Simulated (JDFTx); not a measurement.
AgCl(100) slab cut from bulk AgCl (space group Fm-3m, indices of the conventional cell, lattice of the Materials Project entry mp-22922, not re-optimised): 8 atoms in 4 planes, a 1x1 cell of 15.38 Å² (|a| = 3.921, |b| = 3.921 Å), 8.3 Å between the outermost planes, Ag/Cl outermost, slab composition Ag4Cl4, cell height 24.3 Å, 6×6×1 k mesh, Fermi smearing 0.003 Ha, no spin polarisation. Whether this polymorph is the ambient one wasn't checked.

Level of theory: PBE, GBRV ultrasoft potentials, plane waves to 20/100 Ha; code: JDFTx (a modified build). Vacuum. The outer atoms relax from bulk positions, keeping the cell's symmetry; the lattice is not PBE's own optimum in this code, and that strain can shift the moves by a few hundredths of an ångström. Input:

```
lattice \
  7.4098815467 0.0000000000 0.0000000000 \
  0.0000000000 7.4098815467 0.0000000000 \
  0.0000000000 0.0000000000 45.9203448284
coords-type Lattice
ion Ag 0.5000000000 0.5000000000 -0.1711521600 1
ion Ag 0.0000000000 0.0000000000 -0.0570507200 0
ion Ag 0.5000000000 0.5000000000 0.0570507200 0
ion Ag 0.0000000000 0.0000000000 0.1711521600 1
ion Cl 0.0000000000 0.0000000000 -0.1711521600 1
ion Cl 0.5000000000 0.5000000000 -0.0570507200 0
ion Cl 0.0000000000 0.0000000000 0.0570507200 0
ion Cl 0.5000000000 0.5000000000 0.1711521600 1
ion-species pseudo/ag_pbe_v1.4.upf
ion-species pseudo/cl_pbe_v1.4.upf
elec-cutoff 20 100
elec-ex-corr gga-PBE
coulomb-interaction Slab 001
coulomb-truncation-embed 0 0 0
kpoint-folding 6 6 1
elec-smearing Fermi 0.003
lcao-params 10
elec-n-bands 61
converge-empty-states yes
electronic-scf nIterations 100 energyDiffThreshold 1e-07
ionic-minimize nIterations 10 energyDiffThreshold 1e-5 knormThreshold 4e-4
dump-name vac.$VAR
dump End State Ecomponents EigStats BandEigs Forces ElecDensity IonicPositions Fillings Kpoints Dtot
```

Problem. How far do the free atoms of the upper face move along the normal, and how much energy is released?

Solution. Cl (atom 8) 0.12 Å, Ag (atom 4) -0.02 Å (positive: outward). The free energy falls by 0.028 eV per cell, 15 mJ/m².
